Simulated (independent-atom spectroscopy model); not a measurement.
X-ray reflectivity of CuO / Al₂O₃

Calculated: specular X-ray reflectivity by Parratt recursion with Névot-Croce roughness and Henke factors; no beam divergence or background; θ is the grazing angle of incidence, not 2θ. Photon energy 8047.8 eV; layers from the top.

```tsv
layer	density (g/cm³)	thickness (nm)	roughness of its top (nm)
CuO	5.45	2.15	0.6
Al₂O₃	3.95	substrate	0.19
```

(θ (°), log₁₀ R): (0.100, -0.01), (0.150, -0.01), (0.200, -0.01), (0.250, -0.02), (0.300, -0.51), (0.350, -1.09), (0.400, -1.43), (0.450, -1.69), (0.500, -1.90), (0.550, -2.09), (0.600, -2.25), (0.650, -2.40), (0.700, -2.54), (0.750, -2.67), (0.800, -2.79), (0.850, -2.91), (0.900, -3.03), (0.950, -3.14), (1.000, -3.25), (1.050, -3.36), (1.100, -3.47), (1.150, -3.59), (1.200, -3.70), (1.250, -3.82), (1.300, -3.94), (1.350, -4.06), (1.400, -4.18), (1.450, -4.31), (1.500, -4.45), (1.550, -4.59), (1.600, -4.73), (1.650, -4.89), (1.700, -5.05), (1.750, -5.23), (1.800, -5.42), (1.850, -5.63), (1.900, -5.87), (1.950, -6.14), (2.000, -6.46), (2.050, -6.82), (2.100, -7.16), (2.150, -7.19), (2.200, -7.00), (2.250, -6.80), (2.300, -6.65), (2.350, -6.55), (2.400, -6.48), (2.450, -6.43), (2.500, -6.40), (2.550, -6.39), (2.600, -6.38), (2.650, -6.39), (2.700, -6.41), (2.750, -6.43), (2.800, -6.46), (2.850, -6.50), (2.900, -6.54), (2.950, -6.58), (3.000, -6.63), (3.050, -6.68)

The reflectivity stays below one half from 0.3° on. Away from its ends the grid shows 1 minimum deeper than 0.02 in log₁₀ R, and log₁₀ R is -6.7 at 3.05°.
